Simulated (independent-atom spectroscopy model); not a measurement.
LiNbO₃: electron backscattering and penetration

Material: LiNbO₃, density 4.65 g/cm³ (nominal value). Monte Carlo simulation with 6000 electron tracks, free-atom Dirac elastic cross sections and the Joy-Luo stopping power; no straggling, secondaries or channelling.

Input settings:

```yaml
task: "sem"
elements: ["Li", "Nb", "O"]
counts: [1, 1, 3]
density: 4.65   # g/cm^3
beam_energy: [3, 5, 25]   # keV
tilt: 30   # deg
```

Beam tilt 30° from the normal.

```
beam (keV)  backscatter coefficient  mean exit energy / beam energy  depth holding 99 % of tracks (nm)  median deposition depth (nm)  radius holding 90 % of exits (nm)
         3                     0.28                            0.68                                 88                            27                                 47
         5                     0.29                            0.68                                190                            60                                110
        25                     0.32                            0.69                               2700                           840                               1700
```

Run: 0.98 s of CPU time on 1 thread of Intel(R) Xeon(R) Processor @ 2.60GHz (shared host), peak memory 0.87 GiB.
